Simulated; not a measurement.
rocksalt-structured RaTe

Computed with an electronic-structure code (plane waves, PAW, 600 eV cutoff): PBE, scalar-relativistic, no spin polarisation, 6×6×6 k-mesh, Gaussian smearing of 0.05 eV; PAW files: the program's generated set soft_2.

```yaml
crystal:
  lattice:
    - [0.00000, 3.63430, 3.63430]
    - [3.63430, 0.00000, 3.63430]
    - [3.63430, 3.63430, 0.00000]
  atoms:
    - { symbol: Ra, position: [0.50000, 0.50000, 0.50000] }
    - { symbol: Te, position: [0.00000, 0.00000, 0.00000] }
```

This is a trial structure made by placing the elements on a prototype's sites, so it needn't be the stable form.

The cell has space group Fm-3m (read at 0.01 Å). In it the stress is -0.02, -0.02, -0.02, 0.00, 0.00, 0.00 GPa and the largest force component 0.000 eV/Å. Each change below starts from this cell, without further relaxation. Stress is in GPa, positive in compression, in the order xx, yy, zz, yz, xz, xy; energies are counted from the cell above.

Q: What happens when atom 1 (Ra) is moved by 0.02 Å along x?

A: The energy changes by 0.3 meV per cell, and the force on it along the shift is -0.0344 eV/Å (−F/u = 1.72 eV/Å²). Stress: -0.01, -0.02, -0.02, 0.00, 0.00, 0.00.
```
atom  Fx (eV/Å)     Fy     Fz
 Ra1     -0.034  0.000  0.000
 Te2      0.034  0.000  0.000
```

Q: What happens when atom 1 (Ra) is moved by 0.12 Å along x?

A: The energy changes by 12.5 meV per cell, and the force on it along the shift is -0.213 eV/Å (−F/u = 1.78 eV/Å²). Stress: 0.31, -0.05, -0.05, 0.00, 0.00, 0.00. The gap on the mesh goes from 1.90 eV to 1.92 eV.
| atom | Fx (eV/Å) | Fy | Fz |
| --- | --- | --- | --- |
| Ra1 | -0.213 | 0.000 | 0.000 |
| Te2 | 0.213 | 0.000 | 0.000 |
In a harmonic crystal the energy would rise by −½F·u = ½ × 1.78 × 0.12² eV = 12.8 meV, which matches.

Q: What stress follows from an engineering strain of 3 % in yz, atoms carried along?

A: -0.03, -0.02, -0.02, -0.30, 0.00, 0.00 GPa; the energy changes by 2.7 meV per cell. The gap on the mesh goes from 1.90 eV to 1.85 eV.
The change of the stress over the strain gives a clamped-atom stiffness of about 10.0 GPa for this component.
In a harmonic crystal the energy would rise by V(½Cε² − σ₀ε), with σ₀ the stress of the unstrained cell, = 2.7 meV, which matches.

Q: What stress follows from an engineering strain of 3 % in xy, atoms carried along?

A: -0.02, -0.02, -0.03, 0.00, 0.00, -0.30 GPa; the energy changes by 2.7 meV per cell. The gap on the mesh goes from 1.90 eV to 1.85 eV.
The change of the stress over the strain gives a clamped-atom stiffness of about 10.0 GPa for this component.
In a harmonic crystal the energy would rise by V(½Cε² − σ₀ε), with σ₀ the stress of the unstrained cell, = 2.7 meV, which matches.

Q: All atoms and the cell are disturbed at random:
```
CELL_PARAMETERS angstrom
-0.01994 3.62513 3.68471
3.59055 0.01015 3.65462
3.58143 3.58592 0.01927
ATOMIC_POSITIONS crystal
Ra 0.47167 0.52487 0.48341
Te 0.02833 0.97513 0.01659
```
Give the energy change, the stress and the forces.

A: 129.3 meV per cell; stress 0.52, 3.33, -0.45, -0.16, 0.04, 0.19 GPa. The gap on the mesh goes from 1.90 eV to 1.96 eV.
```tsv
atom	Fx (eV/Å)	Fy	Fz
Ra1	-0.113	0.838	0.040
Te2	0.113	-0.838	-0.040
```

Q: All atoms and the cell are disturbed at random:
```
CELL_PARAMETERS angstrom
-0.01476 3.58089 3.56936
3.67625 -0.05890 3.61351
3.67487 3.62365 -0.05752
ATOMIC_POSITIONS crystal
Ra 0.48473 0.49058 0.51831
Te 0.01527 0.00942 0.98169
```
Give the energy change, the stress and the forces.

A: 40.2 meV per cell; stress -0.72, -0.12, 0.85, 0.29, 0.08, 0.04 GPa.
| atom | Fx (eV/Å) | Fy | Fz |
| --- | --- | --- | --- |
| Ra1 | -0.085 | -0.046 | 0.361 |
| Te2 | 0.085 | 0.046 | -0.362 |

Semilocal functionals underestimate band gaps, commonly by a third or more. For elements this heavy, spin–orbit coupling would shift levels and gaps; it isn't included here.

Cost: 7 timed runs behind this (PBE single point; inputs of 2 atoms) took 8.4 to 32 s of wall time each (median 12 s), on 2 threads of Arm Neoverse N1. Launch command: `dft run input.yaml --threads 2 --pin off --max-ram 3072MiB --backend cpu --events-out ev --progress --plain --runs-dir out`. The hosts were shared, so the times are rough. The program was a development build.
